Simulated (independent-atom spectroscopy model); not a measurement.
Calculated: specular X-ray reflectivity by Parratt recursion with Névot-Croce roughness and Henke factors; no beam divergence or background; θ is the grazing angle of incidence, not 2θ. Photon energy 8047.8 eV (λ = 1.5406 Å).

Q: A film of WS₂ lies on Si (density 2.33 g/cm³, roughness 0.44 nm). What thickness, density and surface roughness give this curve?

(θ (°), log₁₀ R): (0.090, -0.02), (0.130, -0.03), (0.170, -0.04), (0.210, -0.05), (0.250, -0.07), (0.290, -0.11), (0.330, -0.25), (0.370, -0.92), (0.410, -1.30), (0.450, -1.18), (0.490, -1.70), (0.530, -2.56), (0.570, -1.96), (0.610, -1.93), (0.650, -2.36), (0.690, -3.44), (0.730, -2.77), (0.770, -2.51), (0.810, -2.70), (0.850, -3.42), (0.890, -4.01), (0.930, -3.18), (0.970, -3.07), (1.010, -3.38), (1.050, -4.42), (1.090, -4.25), (1.130, -3.62), (1.170, -3.60), (1.210, -3.97), (1.250, -5.22), (1.290, -4.54), (1.330, -4.07), (1.370, -4.08), (1.410, -4.47), (1.450, -5.39), (1.490, -4.85), (1.530, -4.50), (1.570, -4.54), (1.610, -4.90), (1.650, -5.45), (1.690, -5.15), (1.730, -4.90), (1.770, -4.95), (1.810, -5.26), (1.850, -5.59), (1.890, -5.44), (1.930, -5.28), (1.970, -5.34), (2.010, -5.57), (2.050, -5.79), (2.090, -5.73), (2.130, -5.64), (2.170, -5.70), (2.210, -5.88), (2.250, -6.02), (2.290, -6.02), (2.330, -5.99), (2.370, -6.05), (2.410, -6.18), (2.450, -6.29)

A: The curve was made with thickness 21.8 nm, density 6.4 g/cm³ and roughness 0.87 nm. In a fit the fringe spacing fixes the thickness, the fringe contrast, and the critical angle where the film's is the higher one, the density, and the decay at high angle the roughness. Three successive clear minima on this grid, from 1.85° to 2.25°, give λ/(2Δsin θ) ≈ 22 nm without a refraction correction.
